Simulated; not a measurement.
Problem. Na3Bi in space group P6_3/mmc (No. 194; Na on 4f, Na on 2b, Bi on 2c) is relaxed with PBEsol in a plane-wave PAW code. What lattice parameters of the conventional cell result?

Solution. a = 5.413 Å, c = 9.634 Å.

Problem. Give the free coordinates with the occupied sites.

Solution. In one choice of origin and axes:

| atom | site | symmetry | x | y | z |
|---|---|---|---|---|---|
| Na | 4f | 3m. | 0.6667 | 0.3333 | 0.0826 |
| Na | 2b | -6m2 | 0.0000 | 0.0000 | 0.2500 |
| Bi | 2c | -6m2 | 0.3333 | 0.6667 | 0.2500 |

The first step of the workflow began from a Materials Project structure, measured or hypothetical; the Crystallography Open Database files this formula in space group No. 194, but the cells were not matched. Its standing as an ambient phase is unchecked. The cell was relaxed with PBEsol under the symmetry of its start; its stability against distortions is not shown here. Axis ratios of metals converge slowly with the k-mesh, so a and c are less sure than the volume. Spin–orbit coupling is left out wherever it is not named.

Potentials: the later of the program's two PAW sets.
